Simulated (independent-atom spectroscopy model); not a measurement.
Calculated for a thin film: kinematic factor at the mean atomic weight, Rutherford cross section in the laboratory frame with L'Ecuyer screening, area = atoms × cross section. Energy loss, isotope splitting and nuclear resonances are left out, resolution is ideal, and atoms about as light as the ion give no peak. Conditions: 2.3 MeV ⁴He ions, scattering angle 160°.

Q: Which composition gives this spectrum?

```
energy (keV)  relative intensity
         599                0.63
        1765                55.1
        2096               100.0
```

In this model the signal per atom, relative to the largest, is 0.00631 for the peak at 599, 0.170 for the peak at 1765, 1.00 for the peak at 2096.

A. Er₄Ni₁₃C₄
B. Er₂Ni₁₁C₅
C. ErNiC₂
D. Er₄Ni₂C₅

A: A. Assignments: 599 C, 1765 Ni, 2096 Er. Intensity over signal per atom gives C 0.63/0.00631 ≈ 100, Ni 55.1/0.170 ≈ 320, Er 100.0/1.00 ≈ 100, in the ratio 4 : 13 : 4.
